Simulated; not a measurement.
Data:

TbS:
```
CELL_PARAMETERS angstrom
      0.00000     2.78424     2.78424
      2.78424     0.00000     2.78424
      2.78424     2.78424     0.00000
ATOMIC_POSITIONS crystal
  Tb 0.00000 0.00000 0.00000
  S  0.50000 0.50000 0.50000
```
Starting moments (μB, in the order of the atoms Tb S): 5.8 0.0.

This is the r²SCAN-relaxed structure.

Question: All from DFT-r²SCAN with PAW potentials, unless another level is named. Predict the electronic character.

Answer: metallic (no gap).

Question: And the density of states at the Fermi level?

Answer: 1.6 states/eV per atom (mean over ±0.08 eV).

Space group Fm-3m (rock salt). The workflow started from an entry of the Crystallography Open Database (COD). Whether it is the stable phase at ambient conditions was not checked. Symmetry was held in the r²SCAN relaxation; its stability against distortions is not shown here. Spin order of the final state: ferromagnetic, the only order run, not a proven ground state. The cell computed holds one magnetic atom, so no antiferromagnetic order was within reach. Caveat: open 4f shells can settle in a state that is not the lowest. Other orbital occupations within this spin state were not tried. No Hubbard U is applied. The compound may be a true metal, but semilocal functionals without U, or a wrong spin order, can also close a gap. Spin–orbit coupling is left out wherever it is not named.

Potentials: the later of the program's two PAW sets.
